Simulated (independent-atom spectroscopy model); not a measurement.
# X-ray reflectivity of InP / Si

Calculated: specular X-ray reflectivity by Parratt recursion with Névot-Croce roughness and Henke factors; no beam divergence or background; θ is the grazing angle of incidence, not 2θ. Photon energy 8047.8 eV; layers from the top.

```
layer  density (g/cm³)  thickness (nm)  roughness of its top (nm)
  InP              4.6            17.3                       0.16
   Si             2.33       substrate                       0.12
```

(θ (°), log₁₀ R): (0.100, -0.03), (0.150, -0.04), (0.200, -0.07), (0.250, -0.15), (0.300, -0.37), (0.350, -1.01), (0.400, -1.80), (0.450, -1.56), (0.500, -1.71), (0.550, -2.23), (0.600, -2.74), (0.650, -2.42), (0.700, -2.36), (0.750, -2.62), (0.800, -3.20), (0.850, -3.27), (0.900, -2.94), (0.950, -2.94), (1.000, -3.23), (1.050, -3.79), (1.100, -3.68), (1.150, -3.37), (1.200, -3.37), (1.250, -3.67), (1.300, -4.22), (1.350, -4.03), (1.400, -3.72), (1.450, -3.72), (1.500, -4.01), (1.550, -4.56), (1.600, -4.35), (1.650, -4.03), (1.700, -4.01), (1.750, -4.29), (1.800, -4.84), (1.850, -4.65), (1.900, -4.30), (1.950, -4.27), (2.000, -4.53), (2.050, -5.08), (2.100, -4.92), (2.150, -4.55), (2.200, -4.50), (2.250, -4.74), (2.300, -5.28), (2.350, -5.18), (2.400, -4.78), (2.450, -4.71), (2.500, -4.92), (2.550, -5.46), (2.600, -5.43), (2.650, -5.00), (2.700, -4.90), (2.750, -5.09), (2.800, -5.61), (2.850, -5.67), (2.900, -5.21), (2.950, -5.08), (3.000, -5.25), (3.050, -5.75)

The reflectivity stays below one half from 0.3° on. Away from its ends the grid shows 11 minima deeper than 0.02 in log₁₀ R, and log₁₀ R is -5.7 at 3.05°.
